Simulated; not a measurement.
Input file for the program:

Input:
```yaml
crystal:
  lattice:
    - [4.2305261291, 0.0, 0.0]
    - [0.0, 4.2305261291, 0.0]
    - [0.0, 0.0, 4.2305261291]
  atoms:
    - { symbol: La, position: [0.0, 0.0, 0.0] }
    - { symbol: Pd, position: [0.5, 0.0, 0.5] }
    - { symbol: Pd, position: [0.0, 0.5, 0.5] }
    - { symbol: Pd, position: [0.5, 0.5, 0.0] }
kpoints:
  mp_grid: { grid: [10, 10, 10] }
basis: { xc_grid: 2 }
hamiltonian:
  xc: pbe
  pseudopotentials: { kind: paw }
scf:
  occupations: { method: gaussian, width: 0.1 }
checkpoint: { read: metal.run }
output: { bader: true, populations: true }
```

Output (shortened):

```
La: projections on atomic orbitals take those of the free atom [Kr 4d10] 4f0 5s2 5p6 5d1 6s2, of charge +0.00 (hamiltonian.pseudopotentials.projection_atoms) …
Pseudopotentials: kind: paw
Pseudopotential: La, paw, valence charge 11
Pseudopotential: Pd, paw, valence charge 18
Functional definition: PBE
Crystal: 4 atoms, lattice volume = 75.715 Å³
Basis set: ecut = 420 eV, 1419 PW (Γ), exchange–correlation on 60×60×60 points (8 copies of the dense FFT grid, shifted against one another)
Bands: 39, of which v1, the nominal top of the filled ones, is band 33 counted from 1 (32 counted from 0)
Symmetry: 48 space group operations
Space group: Pm-3m (ITA 221), of the structure as read, at distance tolerance 4.2e-5 Å
k-points: 56 of 1000
Initial density: read from a saved state, or passed on in memory by an earlier SCF of this step, an earlier step, the calling program or the single point that …
Stability of the state it starts from, as read at its close in the unpolarized treatment …
Initial wavefunctions: pseudopotential atomic-orbital guess
Eigensolver: davidson
Functional: x = pbe(κ = 0.804, μ = 0.2195149727645171), c = pbe(β = 0.06672455060314922)
iter 1 solved again at ethr=7.27e-9 eV; its pass at ethr=3.10e-3 eV (dr2=4.73e-6 eV) is discarded
SCF iter   1: F=—  HF=-27171.833376 eV  |F-HF|=—  |Δ(HF+E_count)|=         —  Δρ=2.41e-7  dr2=2.70e-11  ethr=7.27e-9  ⟨swp⟩=4.1  Hψ=15855  notcnv=0
all-band conjugate gradients solve this SCF's bands
preconditioner: auto → Resta (q_TF=auto, 2.660 Å⁻¹)
SCF iter   2: F=-27171.833376 eV  HF=-27171.833376 eV  |F-HF|=3.64e-12  |Δ(HF+E_count)|=   1.61e-7  Δρ=1.53e-7  dr2=1.40e-11  ethr=1.00e-12  ⟨swp⟩=5.0  Hψ=6262  notcnv=0
SCF 1 converged in 2 iterations: F = -27171.833376 eV  dr2 = 1.40e-11
SCF converged after 2 iterations
Free energy (F): -27171.833376 eV
Harris-Foulkes:  -27171.833376 eV  (|F-HF|=3.64e-12)
Internal energy: -27171.829016 eV  (E = F + TS)
E sigma→0 (E₀):  -27171.831196 eV
Entropy (-TS):   -0.004361 eV (-1.090 meV/atom)
Fermi energy:    16.872612 eV
--- Per-component energies (eV) ---
  E_band       = -543.386955
  E_kinetic    = 1741.617042
  E_local      = -6731.431769  (includes V_loc(G=0)·N_el)
  E_nonlocal   = 748.071114
  E_hartree    = 2770.110167
  E_xc         = -647.241666
  E_vxc        = -784.818165  (∫ρ·V_xc dr)
  E_paw        = -16670.163554  (= ΣΔE_a)
  E_vpaw       = -1057.046314  (= ΣTr[D̂ρ^β])
  E_aug_tail   = 0.000724  (compensation charges beyond the density's cutoff)
  E_ewald      = -8382.791073
  E_smearing   = -0.004361  (= −TS)
  E_closure    =  0.000000  (closes the sum)
  Σ components = -27171.833376   (vs F -27171.833376, Δ=0.00e0)
  [band-id]    e_kinetic+e_local+e_nonlocal+2·e_hartree+e_vxc+e_vpaw+e_augmentation_tail = -543.387034   (vs E_band -543.386955, Δ=-7.91e-5)
--- Band table (eV; the first three rows and the last of 56) ---
  k-point 0: bands = ["-67.1433", "-67.1263", "-67.1263", "-32.9593", "-32.9593", "-32.9593", "-32.9265", "-32.9265", "-32.9265", "-32.7527", "-32.7527", "-32.7527", "-14.8894", "1.3397", "1.3397", "1.3397", "11.3748", "12.1325", "12.1325", "12.6771", "12.6771", "12.6771", "12.8950", "14.4436", "14.4436", "14.4436", "15.5777", "15.5777", "15.9683", "16.4019", "16.4019", "16.4019", "19.3772", "19.3772", "19.3772", "19.6782", "19.6782", "19.6782", "19.9242"]
  k-point 1: bands = ["-67.1429", "-67.1267", "-67.1263", "-32.9582", "-32.9582", "-32.9580", "-32.9269", "-32.9269", "-32.9266", "-32.7543", "-32.7534", "-32.7534", "-14.8866", "1.2928", "1.3353", "1.3353", "11.5023", "12.2053", "12.2272", "12.7121", "12.7479", "12.7479", "12.9558", "14.3950", "14.4808", "14.4808", "15.5307", "15.5762", "15.9117", "16.2461", "16.2461", "16.4021", "18.9716", "19.4071", "19.4071", "19.6624", "19.6863", "19.6863", "19.9392"]
  k-point 2: bands = ["-67.1419", "-67.1278", "-67.1263", "-32.9551", "-32.9551", "-32.9545", "-32.9281", "-32.9281", "-32.9268", "-32.7584", "-32.7553", "-32.7553", "-14.8792", "1.1737", "1.3239", "1.3239", "11.8511", "12.4138", "12.4857", "12.8140", "12.9544", "12.9544", "13.1319", "14.2575", "14.5844", "14.5844", "15.4034", "15.5514", "15.7627", "15.8503", "15.8503", "16.4025", "18.0691", "19.3859", "19.3859", "19.6051", "19.7417", "19.7417", "19.9064"]
  k-point 55: bands = ["-67.1319", "-67.1319", "-67.1319", "-32.9839", "-32.9839", "-32.9839", "-32.8872", "-32.8872", "-32.8872", "-32.8627", "-32.7234", "-32.7234", "-14.8383", "1.1029", "1.1029", "1.1029", "12.3595", "12.3595", "12.3595", "13.1783", "14.0211", "14.0211", "14.0211", "14.5948", "14.5948", "14.5948", "14.6751", "14.6751", "16.1124", "16.1124", "16.1124", "17.1491", "18.9590", "18.9590", "18.9590", "19.3356", "19.3356", "19.3356", "19.9411"]
  band table: 39 of 39 bands, residual norms ≤ 1.0e-3 eV
--- Löwdin populations: 4 sites ---
  site symbol       q [e]
     0     La     12.2610
     1     Pd     17.3496
     2     Pd     17.3496
     3     Pd     17.3496
  spilling = 0.010619 (of n_electrons = 65.000000)
--- Bader charges: 4 sites ---
  site symbol  charge [e]  shift [e]
     0     La      1.4109     0.0000
     1     Pd     -0.4703     0.0000
     2     Pd     -0.4703     0.0000
     3     Pd     -0.4703     0.0000
  shift: an alarm, by how much a part of what the PAW files miss would move the charge. Where it is large, compare
  with a run on PAW files of another source; a small one proves nothing
  estimated error of the sums over rays = 2.0e-4 e
```

Cost: around 40 core-seconds (rough) on shared cores.

The workflow started from a Materials Project entry (that database holds measured and hypothetical structures alike); the Crystallography Open Database files this formula in space group No. 221, but the cells were not matched. Whether it is the stable phase at ambient conditions was not checked. The PBE relaxation kept the symmetry of its start; of distortions, only those at the zone centre were tested. No spin polarisation was allowed. Spin–orbit coupling is left out wherever it is not named.

Potentials: the later of the program's two PAW sets.

The program is a plane-wave DFT code.
